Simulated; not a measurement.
TaS$_{2}$ in space group P6_3/mmc (No. 194; Ta on 2b, S on 4f) under volume change, the unnamed program at the r²SCAN+D4 level (PAW), shape and atoms relaxed at each volume.

```json
[
 {"V (Å³/atom)": "17.901", "E − E(relaxed) (meV/atom)": "?", "P (GPa)": "?"},
 {"V (Å³/atom)": "18.491", "E − E(relaxed) (meV/atom)": "?", "P (GPa)": "?"},
 {"V (Å³/atom)": "19.081", "E − E(relaxed) (meV/atom)": "2.0", "P (GPa)": "1.14"},
 {"V (Å³/atom)": "19.671", "E − E(relaxed) (meV/atom)": "0.0", "P (GPa)": "0.00"},
 {"V (Å³/atom)": "20.261", "E − E(relaxed) (meV/atom)": "1.5", "P (GPa)": "-0.75"},
 {"V (Å³/atom)": "20.851", "E − E(relaxed) (meV/atom)": "5.1", "P (GPa)": "-1.18"},
 {"V (Å³/atom)": "21.441", "E − E(relaxed) (meV/atom)": "9.8", "P (GPa)": "-1.37"}
]
```

**Question.** What belongs in the gaps?

**Answer.** 
- 18.491, E − E(relaxed) (meV/atom): 9.0
- 18.491, P (GPa): 2.76
- 17.901, E − E(relaxed) (meV/atom): 22.9
- 17.901, P (GPa): 4.87

**Question.** What does a third-order Birch–Murnaghan fit give for V₀, B₀ and B′?

**Answer.** V₀ = 19.68 Å³/atom, B₀ = 30.1 GPa, B′ = 12.6.

The workflow started from a Materials Project entry (that database holds measured and hypothetical structures alike); the Crystallography Open Database files this formula in space group No. 194, but the cells were not matched. It is not the phase usual at ambient conditions (space group No. 164). Symmetry was held in the r²SCAN+D4 relaxation; whether a distortion lowers the energy is not shown. The run is not spin-polarised. Scalar-relativistic: spin–orbit coupling is off unless named, which matters more the heavier the elements.

Potentials: the later of the program's two PAW sets.
